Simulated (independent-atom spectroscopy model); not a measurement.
## Mn₄SiO₇: electron backscattering and penetration

Material: Mn₄SiO₇, density 4.228 g/cm³ (from a DFT-relaxed cell). Monte Carlo simulation with 6000 electron tracks, free-atom Dirac elastic cross sections and the Joy-Luo stopping power; no straggling, secondaries or channelling.

Beam tilt 0° from the normal.

```csv
beam (keV),backscatter coefficient,mean exit energy / beam energy,depth holding 99 % of tracks (nm),median deposition depth (nm),radius holding 90 % of exits (nm)
7,0.21,0.64,350,120,210
10,0.21,0.65,650,220,380
20,0.20,0.63,2100,730,1300
```

Run: 1.3 s of CPU time on 1 thread of Intel(R) Xeon(R) Processor @ 2.60GHz (shared host), peak memory 0.87 GiB.
